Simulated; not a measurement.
A starting guess for BaF2:

```
CELL_PARAMETERS angstrom
      0.00000     3.10005     3.10005
      3.10005     0.00000     3.10005
      3.10005     3.10005     0.00000
ATOMIC_POSITIONS crystal
  Ba 0.00000 0.00000 0.00000
  F  0.25000 0.25000 0.25000
  F  0.75000 0.75000 0.75000
```

Task: What pressure does DFT-PBE with PAW potentials find here?

Result: 1.3 GPa.

Task: Cell and atoms are relaxed under the start's symmetry. What changes?

Result: The volume grows by 2.2 % and the energy changes by -2 meV/atom; space group Fm-3m. Structure at the end of this relaxation, on a 7×7×7 k-mesh:
```
CELL_PARAMETERS angstrom
      0.00000     3.12301     3.12301
      3.12301     0.00000     3.12301
      3.12301     3.12301     0.00000
ATOMIC_POSITIONS crystal
  Ba 0.00000 0.00000 0.00000
  F  0.25000 0.25000 0.25000
  F  0.75000 0.75000 0.75000
```

Symmetry was held in the PBE relaxation. Spin–orbit coupling is left out wherever it is not named.

Potentials: the later of the program's two PAW sets.
